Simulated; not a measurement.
ZrO₂ (rutile, space group No. 136) under volume change, the unnamed program at the r²SCAN level (PAW), shape and atoms relaxed at each volume.

```tsv
V (Å³/atom)	E − E(relaxed) (meV/atom)	P (GPa)	gap on the k-mesh (eV)
11.706	80.3	24.13	4.44
12.092	33.7	14.79	4.33
12.478	8.0	6.81	4.23
12.864	0.0	0.00	4.13
13.249	7.1	-5.77	4.04
13.635	27.0	-10.61	3.97
14.021	57.6	-14.61	3.89
```

### Question
What does a third-order Birch–Murnaghan fit give for V₀, B₀ and B′?

### Answer
V₀ = 12.86 Å³/atom, B₀ = 207 GPa, B′ = 4.5.

### Question
How does the gap respond to pressure near equilibrium?

### Answer
dE_g/d ln V ≈ -3.0 eV, so dE_g/dP = −(dE_g/d ln V)/B₀ ≈ 15 meV/GPa (for the gap sampled on this mesh).

Space group P4_2/mnm (rutile). A made-up cell: these elements were put on the sites of a structure type; the Crystallography Open Database copy checked does not list it. It is not the phase usual at ambient conditions (space group No. 14). The r²SCAN relaxation kept the symmetry of its start; whether a distortion lowers the energy is not shown. The run is not spin-polarised. Spin–orbit coupling is left out wherever it is not named.

Potentials: the later of the program's two PAW sets.
